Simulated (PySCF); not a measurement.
**CH4Si (SMILES C[SiH]): values from several kinds of calculation**

**Molecular properties.** Dipole moment: 1.15 D (PBE0/def2-TZVPD, PySCF) [1]. Dipole moment: 1.15 D (ωB97X/def2-TZVPD, PySCF) [1]. Highest occupied level: -6.33 eV (PBE0/def2-TZVPD, PySCF) [1]. Highest occupied level: -8.59 eV (ωB97X/def2-TZVPD, PySCF) [1]. Mean static polarisability: 48.6 bohr³ (PBE0/def2-TZVPD, PySCF) [1]. Mean static polarisability: 48.2 bohr³ (ωB97X/def2-TZVPD, PySCF) [1]. Orbital gap: 3.76 eV (PBE0/def2-TZVPD, PySCF) [1]. Orbital gap: 8.16 eV (ωB97X/def2-TZVPD, PySCF) [1].

[1] gas phase, geometry B3LYP-D3(BJ)/def2-TZVP.

Read each number with its level of theory.
